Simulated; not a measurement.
Input, command and steps of a relaxation.

```yaml
crystal:
  lattice:
    - [4.1996196813, 0.0, 0.0]
    - [0.0, 4.1996196813, 0.0]
    - [0.0, 0.0, 7.2454302919]
  atoms:
    - { symbol: Ca, position: [0.5, 0.0, 0.2305] }
    - { symbol: Ca, position: [0.0, 0.5, 0.7695] }
    - { symbol: Sb, position: [0.5, 0.0, 0.648] }
    - { symbol: Sb, position: [0.0, 0.5, 0.352] }
    - { symbol: Pt, position: [0.0, 0.0, 0.0] }
    - { symbol: Pt, position: [0.5, 0.5, 0.0] }
basis:
  ecutwfc: 420
kpoints:
  mp_grid: { grid: [4, 4, 4] }
hamiltonian:
  xc: pbesol
scf:
  occupations: { method: gaussian, width: 0.1 }
  lower_state_search: "off"
output:
  forces: true
  stress: true
  eigenvalues: true
relax:
  adjacent_minimum: "off"
  f_tol: 0.04
  max_steps: 70
  cell: { stress_tol: 0.4 }
```

```bash
dft run input.yaml --threads 1 --pin off --max-ram 2560MiB --backend cpu --events-out ev --progress --plain --runs-dir out
```

These are results of an electronic-structure code, DFT PBEsol, scalar-relativistic, plane waves, PAW, not measurements.

Of 9 frames 9 are shown, positions in Å and forces in eV/Å; the SCF threshold varies from step to step. Steps run on the plane waves of an earlier cell, with a Pulay correction in the pressure. The basis is chosen afresh for the last frame, the zero of the energies, and at times for earlier ones too; energy and pressure step there, also at an unchanged geometry.

```xyz
6
Lattice="4.1996 0.0000 0.0000 0.0000 4.1996 0.0000 0.0000 0.0000 7.2454" Properties=species:S:1:pos:R:3:forces:R:3 pbc="T T T" step=1 free_energy_over_end_meV_per_atom=529.01 pressure_GPa=6.45
Ca    2.0998    0.0000    1.6701    0.0000    0.0000    1.6488
Ca    0.0000    2.0998    5.5754    0.0000    0.0000   -1.6488
Sb    2.0998    0.0000    4.6950    0.0000    0.0000    1.1839
Sb    0.0000    2.0998    2.5504    0.0000    0.0000   -1.1839
Pt    0.0000    0.0000    0.0000    0.0000    0.0000    0.0000
Pt    2.0998    2.0998    0.0000    0.0000    0.0000    0.0000
6
Lattice="4.3120 0.0000 0.0000 0.0000 4.3120 0.0000 0.0000 0.0000 7.3421" Properties=species:S:1:pos:R:3:forces:R:3 pbc="T T T" step=2 free_energy_over_end_meV_per_atom=359.67 pressure_GPa=-1.71
Ca    2.1560    0.0000    1.8603    0.0000    0.0000    0.5675
Ca    0.0000    2.1560    5.4818    0.0000    0.0000   -0.5675
Sb    2.1560    0.0000    4.9551    0.0000    0.0000    1.5029
Sb    0.0000    2.1560    2.3869    0.0000    0.0000   -1.5029
Pt    0.0000    0.0000    0.0000    0.0000    0.0000    0.0000
Pt    2.1560    2.1560    0.0000    0.0000    0.0000    0.0000
6
Lattice="4.3265 0.0000 0.0000 0.0000 4.3265 0.0000 0.0000 0.0000 7.2147" Properties=species:S:1:pos:R:3:forces:R:3 pbc="T T T" step=3 free_energy_over_end_meV_per_atom=232.94 pressure_GPa=-1.12
Ca    2.1632    0.0000    1.9151    0.0000    0.0000    0.6841
Ca    0.0000    2.1632    5.2996    0.0000    0.0000   -0.6841
Sb    2.1632    0.0000    5.0635    0.0000    0.0000    1.4914
Sb    0.0000    2.1632    2.1513    0.0000    0.0000   -1.4914
Pt    0.0000    0.0000    0.0000    0.0000    0.0000    0.0000
Pt    2.1632    2.1632    0.0000    0.0000    0.0000    0.0000
6
Lattice="4.3433 0.0000 0.0000 0.0000 4.3433 0.0000 0.0000 0.0000 7.0911" Properties=species:S:1:pos:R:3:forces:R:3 pbc="T T T" step=4 free_energy_over_end_meV_per_atom=113.79 pressure_GPa=0.56
Ca    2.1716    0.0000    1.9733    0.0000    0.0000    0.6842
Ca    0.0000    2.1716    5.1179    0.0000    0.0000   -0.6842
Sb    2.1716    0.0000    5.1677    0.0000    0.0000    1.2598
Sb    0.0000    2.1716    1.9234    0.0000    0.0000   -1.2598
Pt    0.0000    0.0000    0.0000    0.0000    0.0000    0.0000
Pt    2.1716    2.1716    0.0000    0.0000    0.0000    0.0000
6
Lattice="4.3796 0.0000 0.0000 0.0000 4.3796 0.0000 0.0000 0.0000 7.0240" Properties=species:S:1:pos:R:3:forces:R:3 pbc="T T T" step=5 free_energy_over_end_meV_per_atom=28.93 pressure_GPa=1.91
Ca    2.1898    0.0000    2.0464    0.0000    0.0000    0.4775
Ca    0.0000    2.1898    4.9776    0.0000    0.0000   -0.4775
Sb    2.1898    0.0000    5.3079    0.0000    0.0000    0.5254
Sb    0.0000    2.1898    1.7161    0.0000    0.0000   -0.5254
Pt    0.0000    0.0000    0.0000    0.0000    0.0000    0.0000
Pt    2.1898    2.1898    0.0000    0.0000    0.0000    0.0000
6
Lattice="4.4964 0.0000 0.0000 0.0000 4.4964 0.0000 0.0000 0.0000 6.9173" Properties=species:S:1:pos:R:3:forces:R:3 pbc="T T T" step=6 free_energy_over_end_meV_per_atom=3.76 pressure_GPa=1.39
Ca    2.2482    0.0000    2.1149    0.0000    0.0000    0.0114
Ca    0.0000    2.2482    4.8024    0.0000    0.0000   -0.0114
Sb    2.2482    0.0000    5.4135    0.0000    0.0000   -0.3825
Sb    0.0000    2.2482    1.5038    0.0000    0.0000    0.3825
Pt    0.0000    0.0000    0.0000    0.0000    0.0000    0.0000
Pt    2.2482    2.2482    0.0000    0.0000    0.0000    0.0000
6
Lattice="4.5103 0.0000 0.0000 0.0000 4.5103 0.0000 0.0000 0.0000 6.9194" Properties=species:S:1:pos:R:3:forces:R:3 pbc="T T T" step=7 free_energy_over_end_meV_per_atom=0.80 pressure_GPa=-0.19
Ca    2.2551    0.0000    2.1007    0.0000    0.0000   -0.0511
Ca    0.0000    2.2551    4.8187    0.0000    0.0000    0.0511
Sb    2.2551    0.0000    5.3677    0.0000    0.0000    0.0777
Sb    0.0000    2.2551    1.5516    0.0000    0.0000   -0.0777
Pt    0.0000    0.0000    0.0000    0.0000    0.0000    0.0000
Pt    2.2551    2.2551    0.0000    0.0000    0.0000    0.0000
6
Lattice="4.5062 0.0000 0.0000 0.0000 4.5062 0.0000 0.0000 0.0000 6.9438" Properties=species:S:1:pos:R:3:forces:R:3 pbc="T T T" step=8 free_energy_over_end_meV_per_atom=0.61 pressure_GPa=-0.04
Ca    2.2531    0.0000    2.0980    0.0000    0.0000    0.0146
Ca    0.0000    2.2531    4.8457    0.0000    0.0000   -0.0146
Sb    2.2531    0.0000    5.3948    0.0000    0.0000   -0.0007
Sb    0.0000    2.2531    1.5489    0.0000    0.0000    0.0007
Pt    0.0000    0.0000    0.0000    0.0000    0.0000    0.0000
Pt    2.2531    2.2531    0.0000    0.0000    0.0000    0.0000
6
Lattice="4.5062 0.0000 0.0000 0.0000 4.5062 0.0000 0.0000 0.0000 6.9438" Properties=species:S:1:pos:R:3:forces:R:3 pbc="T T T" step=9 free_energy_over_end_meV_per_atom=0.00 pressure_GPa=0.00
Ca    2.2531    0.0000    2.0980    0.0000    0.0000    0.0146
Ca    0.0000    2.2531    4.8457    0.0000    0.0000   -0.0146
Sb    2.2531    0.0000    5.3948    0.0000    0.0000    0.0004
Sb    0.0000    2.2531    1.5489    0.0000    0.0000   -0.0004
Pt    0.0000    0.0000    0.0000    0.0000    0.0000    0.0000
Pt    2.2531    2.2531    0.0000    0.0000    0.0000    0.0000
```

The start puts this composition into another compound's structure type, which needn't suit it. At the end the space group is P4/nmm (tolerance 0.05 Å).

Time: 59 s on 1 thread of Arm Neoverse V2 (shared host), peak memory 0.45 GiB.

The k mesh is coarse. Spin–orbit coupling is left out, which can shift energies with elements as heavy as these.